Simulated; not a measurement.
According to DFT-PBE with PAW potentials, KYTe2 in the trigonal phase (R-3m; K on 3b, Y on 3a, Te on 6c) relaxes to a = 4.498 Å, c = 24.725 Å. K has 6 nearest neighbours from 3.54 Å (octahedral); Y has 6 nearest neighbours from 3.11 Å (octahedral). Against the elements it lies at -1.42 eV/atom, with no fitted shifts.

It is gapped at this level: 1.33 eV (indirect). The valence maximum lies at Γ and the conduction minimum at F (3 equivalent valleys).

The first step of the workflow began from a Materials Project structure, measured or hypothetical; the Crystallography Open Database copy checked does not list it. Whether it is the stable phase at ambient conditions was not checked. Symmetry was held in the PBE relaxation; its stability against distortions is not shown here. No spin polarisation was allowed. The references are the lowest solids computed at this level, not always the standard phases. Scalar-relativistic: spin–orbit coupling is off unless named, which matters more the heavier the elements.

Potentials: the later of the program's two PAW sets.
